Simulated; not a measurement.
1T-TiS2 intercalated with NH3 (one molecule for four TiS2 units), Ti4H3NS8, in space group P3m1 (No. 156; Pearson symbol hP16) at seven volumes, PBE+D3(BJ) (plane waves, PAW), shape and atoms relaxed at each. One row is withheld.

| V (Å³/atom) | P (GPa) |
|---|---|
| 18.715 | 1.52 |
| 19.332 | ? |
| 19.948 | 0.38 |
| 20.565 | 0.00 |
| 21.182 | -0.27 |
| 21.799 | -0.45 |
| 22.416 | -0.56 |

Q: Fit the shown pressures and predict the withheld one.

A: Third-order Birch–Murnaghan: P = (3/2)B₀(x^(7/2) − x^(5/2))[1 + (3/4)(B′ − 4)(x − 1)] with x = (V₀/V)^(2/3). Least squares on the six rows gives V₀ = 20.570 Å³/atom, B₀ = 10.37 GPa, B′ = 9.87. At V = 19.332, x = 1.0422 and P = 0.86 GPa. The run itself gave 0.87 GPa.

A made-up cell: NH3 molecules were put between the layers of 1T-TiS2; neither database checked (COD, Materials Project) lists it. Whether it is the stable phase at ambient conditions was not checked. The cell was relaxed with PBE+D3(BJ) under the symmetry of its start; its stability against distortions is not shown here. No spin polarisation was allowed.

Potentials: the later of the program's two PAW sets.
